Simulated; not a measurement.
AlAu, in the lowest among the structures calculated here: P2₁/m (No. 11), mP8; a = 6.318 Å, b = 3.361 Å, c = 6.378 Å, α = γ = 90.00°, β = 92.68°; Al 2e (0.452, 0.250, 0.179); Al 2e (0.081, 0.250, 0.681); Au 2e (0.690, 0.250, 0.525); Au 2e (0.186, 0.750, 0.005). Computed with PBEsol (plane waves to 420 eV, PAW, scalar-relativistic). Element references, the lowest calculated here: Au (Fm-3m), Al (Fm-3m).

### Question
Predict the formation energy of this P2₁/m form of AlAu from the elements from PBEsol.

### Answer
-0.43 eV/atom.

### Question
Is it stable against the other phases calculated?

### Answer
Yes: the most favourable decomposition, AlAu → 0.5 Al2Au + 0.5 Au (Au Fm-3m, Al2Au Fm-3m), costs 0.09 eV/atom.

### Question
Over what range of chemical potentials is AlAu stable among the phases calculated here? Give the corners of its window as Δμ = μ − μ(element).

### Answer
| in equilibrium with | Δμ(Al) (eV) | Δμ(Au) (eV) |
|---|---|---|
| Au | -0.85 | 0.00 |
| Al2Au | -0.51 | -0.34 |

At every corner Σ nΔμ equals the formation energy, about -0.85 eV per formula unit; the corners carry the error of several atoms' energies, a few 0.01 eV.

This is the hull of the energies calculated here, no anion corrections; phases that were not calculated are missing from it. Among these are the known Au-rich compounds AlAu2 and AlAu4, so the real window is narrower on the Au side, AlAu does not really coexist with Au, and the margin against decomposition is smaller. Values are rounded to 0.01 eV/atom. Spin-orbit coupling is missing from these energies, which matters for elements this heavy. The compounds carry no spin polarisation.
